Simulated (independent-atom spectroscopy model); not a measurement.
## X-ray reflectivity of Hf / SnO₂ / NiO / ZnO / InP

Calculated: specular X-ray reflectivity by Parratt recursion with Névot-Croce roughness and Henke factors; no beam divergence or background; θ is the grazing angle of incidence, not 2θ. Photon energy 8047.8 eV; layers from the top.

```csv
layer,density (g/cm³),thickness (nm),roughness of its top (nm)
Hf,11.77,16.3,0.57
SnO₂,6.62,22.6,0.56
NiO,6.27,4.33,0.19
ZnO,4.94,11.6,0.57
InP,4.81,substrate,0.71
```

```
θ (°)  log₁₀ R
 0.07    -0.01
 0.09    -0.02
 0.11    -0.02
 0.13    -0.02
 0.15    -0.03
 0.17    -0.03
 0.19    -0.04
 0.21    -0.04
 0.23    -0.05
 0.25    -0.05
 0.27    -0.06
 0.29    -0.07
 0.31    -0.08
 0.33    -0.09
 0.35    -0.10
 0.37    -0.13
 0.39    -0.16
 0.41    -0.22
 0.43    -0.33
 0.45    -0.49
 0.47    -0.76
 0.49    -1.14
 0.51    -1.32
 0.53    -1.34
 0.55    -1.29
 0.57    -1.26
 0.59    -1.31
 0.61    -1.45
 0.63    -1.66
 0.65    -1.86
 0.67    -2.02
 0.69    -2.20
 0.71    -2.33
 0.73    -2.17
 0.75    -2.00
 0.77    -1.99
 0.79    -2.11
 0.81    -2.20
 0.83    -2.21
 0.85    -2.27
 0.87    -2.49
 0.89    -2.85
 0.91    -3.02
 0.93    -2.87
 0.95    -2.78
 0.97    -2.80
 0.99    -2.82
 1.01    -2.75
 1.03    -2.65
 1.05    -2.66
```

The reflectivity stays below one half from 0.43° on. Away from its ends the grid shows 4 minima deeper than 0.02 in log₁₀ R, and log₁₀ R is -2.7 at 1.05°.
